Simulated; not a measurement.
A comparison from first-principles data. When a metal or semiconductor film converts to its oxide, the product takes more or less room than the layer it consumed. Under 1 the scale is porous; far over 2 it tends to buckle or spall.

The reference row is sapphire. A film 10 nm thick converts fully, free to grow only along its normal.

Levels of theory: volume per atom: r²SCAN, relaxed cell; the element's atomic volume: r²SCAN, the element in its room-temperature structure; ΔH_f: r²SCAN, 0 K, against the elements in the same set-up, no fitted corrections.

Runs started from generated or typed cells of the structure named: TiO2; β-Ga2O3. Whether these are the forms stable at ambient conditions was not checked: Ag3O (P-31m, hP8). No claim is made that these are known or stable phases: ZrO2 (Pnma, oP12); Ta2O5 (Pmmn, oP14). Over 15 meV/atom above the lowest phase of their formula at hand: ZrO2 (Pnma, oP12) (29 meV/atom, r²SCAN), polar orthorhombic HfO2 (21 meV/atom, r²SCAN). Spin–orbit coupling is left out unless named. No other phase of the formula is at hand at the same level beside Ag3O (P-31m, hP8). ΔH_f counts from the lowest computed solid of each element, oxygen or nitrogen as a molecular crystal: Ag (R-3m), Al (Fm-3m), Ga (Cmce), Hf (P6_3/mmc), O (C2/m, antiferromagnetic), Si (Fd-3m), Ta (Im-3m), Ti (P6/mmm), Zr (P6_3/mmc).

Working rules: volume per host atom = V × atoms per host atom; ratio = product volume per host atom/element's volume; thickness = start × ratio.

| crystal | V (Å³/atom) | atoms per host atom | V of the element (Å³/atom) | ΔH_f (eV/atom) | product volume per host atom (Å³) | Pilling–Bedworth ratio | final thickness (nm) |
|---|---|---|---|---|---|---|---|
| ZrO2 (Pnma, oP12) | 11.40 | 3.000 | 23.51 | −3.690 | 34.200 | 1.455 | 14.6 |
| sapphire (α-Al2O3), reference | 8.50 | 2.500 | 15.90 | −3.285 | 21.250 | 1.336 | 13.4 |
| Ag3O (P-31m, hP8) | 15.24 | 1.333 | 17.29 | −0.120 | 13.205 | 0.764 | 7.6 |
| TiO2 (Pbca) | 10.72 | 3.000 | 17.31 | −3.294 | 32.160 | 1.858 | 18.6 |
| β-Ga2O3 | 10.51 | 2.500 | 19.21 | −2.063 | 26.275 | 1.368 | 13.7 |
| polar orthorhombic HfO2 (Pca2₁) | 11.13 | 3.000 | 22.35 | −3.754 | 33.390 | 1.494 | 14.9 |
| Ta2O5 (Pmmn, oP14) | 13.81 | 3.500 | 18.05 | −3.047 | 48.335 | 2.678 | 26.8 |
| α-quartz SiO2 | 12.62 | 3.000 | 20.17 | −2.994 | 37.860 | 1.877 | 18.8 |

Question: Check the column «product volume per host atom (Å³)» against the rules: one row is wrong, and what depends on it inherits the slip. Find and correct it.

Answer: The row of Ag3O (P-31m, hP8) shows 13.205. From its own inputs, product volume per host atom: 15.24 × 1.333 = 20.315 Å³. Carried on: Pilling–Bedworth ratio: 20.315/17.29 = 1.175; final thickness: 10 × 1.175 = 11.8 nm. The other rows agree with the rules.

With the correction: By Pilling–Bedworth ratio (lowest first): Ag3O (P-31m, hP8) (1.175 ± 0.039), sapphire (1.336 ± 0.044) ≈ β-Ga2O3 (1.368 ± 0.045), ZrO2 (Pnma, oP12) (1.455 ± 0.048) ≈ polar orthorhombic HfO2 (1.494 ± 0.050), TiO2 (1.858 ± 0.062) ≈ α-quartz SiO2 (1.877 ± 0.062), Ta2O5 (Pmmn, oP14) (2.678 ± 0.089). The ± follows from allowances picked for this note (volume per atom 1 %, element's atomic volume 1 %, 3 % for the model), carried to first order and added in quadrature; ≈ joins neighbours closer than their two ± added in quadrature.

Grown layers are often amorphous and less dense than these crystals (thermal SiO2 exceeds the quartz figure). Phases over 50 meV/atom above the lowest one at hand were not drawn (by r²SCAN where it compared them, else by the largest value; a layered or molecular lowest phase counts only with a dispersion term); other phases could lie lower still. The rows are a sample and no shortlist: familiar crystals first, some related and some not, whatever their agreement with measurement; tables with many equal figures were not kept. Limits of the draw: ΔH_f under −0.1 eV/atom, no layered crystals; for ΔH_f, runs without a dispersion term and no Mn. For Ag and Ti the lowest cell in r²SCAN is not the usual one (fcc and hcp), which the element's volumes here use. As a rule kept out of such tables: 4f compounds, open-shell compounds run without a Hubbard term, cells found unstable in the tests at hand, cells close to a higher symmetry, and runs set to a pressure or over 12 % in volume from the crystal's fullest run.
